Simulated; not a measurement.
Crystals of one structure type (cubic perovskite) and one family of elements, relaxed and computed with plane-wave PAW r²SCAN; HSE06 gaps on those cells.

```
crystal  gap (eV)  HSE06 gap (eV)
-------  --------  --------------
BaTiO3       2.17            3.21
SrTiO3       2.26            3.32
BaZrO3       3.73            4.69
BaHfO3       4.19               ?
```

Problem. Fit a straight line to E_g(HSE06) against E_g and predict the withheld value.

Solution. Least squares on the 3 shown rows: E_g(HSE06) = 0.941 × E_g + (1.180), with a scatter of 0.01. For BaHfO3 this gives 5.12. The run itself gave 5.18, further off than the scatter. That alone doesn't make BaHfO3 a special case: the line rests on three points, two of them close together, and is extrapolated here, so its prediction is less certain than the scatter suggests.

Not the usual ambient phase: BaTiO3, cubic perovskite. All cells were relaxed under the symmetry of their starts (and spin orders); stability against distortions was not tested throughout. Rows with no word on spin ran without spin polarisation. Scalar-relativistic: spin–orbit coupling is off unless named, which matters more the heavier the elements.

Potentials: the later of the program's two PAW sets.
